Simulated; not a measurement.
**Core-level photoemission in Na₂Al₂B₂O₇**

Cell: a diffraction structure from the COD, its atoms then relaxed with PBE in this cell; a hole's nearest image is 4.8 Å away.

Space group P-31c (No. 163); a = 4.8113, c = 15.2781 Å, γ = 120.00°.

```
site  Wyckoff  site symmetry       x       y       z
 Na1       2b           -3..  0.0000  0.0000  0.0000
 Na3       2a            3.2  0.0000  0.0000  0.2500
 Al5       4f            3..  0.3333  0.6667  0.6372
  B9       4f            3..  0.3333  0.6667  0.1024
 O13      12i              1  0.9598  0.6121  0.8976
 O25       2d            3.2  0.6667  0.3333  0.2500
```

One atom of each set is listed.

All values are calculated (DFT, PBE, plane waves and PAW, scalar-relativistic, 420 eV cutoff, Γ-centred 5×5×2 k-points, fixed occupations), not measured.

Each value is a total-energy difference between the cell with one core hole and the ground state (ΔSCF), counted from the top of the valence band. The valence electrons get no spin in the cell with the hole, so they can't polarise against the unpaired core electron; that puts absolute values high, by some tenths of an eV and in some cases by about 1 eV. The periodic images are corrected with the calculated ε∞ = 2.60, 2.60, 2.32.

Ground-state potentials at the O nuclei, against atom 25:

```json
{"atom": "13", "first shell": "1 B at 1.38 Å, 1 Al at 1.76 Å, angle 128°; also 2 Na at 2.37–2.87 Å", "ΔV (V)": "0.57"}
{"atom": "25", "first shell": "2 Al at 1.72 Å, angle 180°; also 3 Na at 2.78 Å", "ΔV (V)": "0.00"}
```

(1) The potential gives the initial-state shift. What are the full O 1s shifts against atom 25, with the screening of the hole?

The program doubts some values: the hole's higher moments are large; the potential far from the hole hasn't levelled off; the cell is too small to check the potential alignment. Shifts between sites are good to a few tenths of an eV; absolute PBE values can be off by an eV or more. Multiplets, satellites and widths aren't calculated.

The run took 3.1 min of wall time (3.1 min of CPU time) and 0.94 GiB at its peak, on 1 thread of Intel Xeon 6975P-C (Granite Rapids) (x86_64; 2 cores open to the job, memory cap 3.0 GiB, no GPU), a shared host with a load of 0.2 a core.

## Answers

(1) atom 13: 1.45 eV (final-state part 0.89 eV).
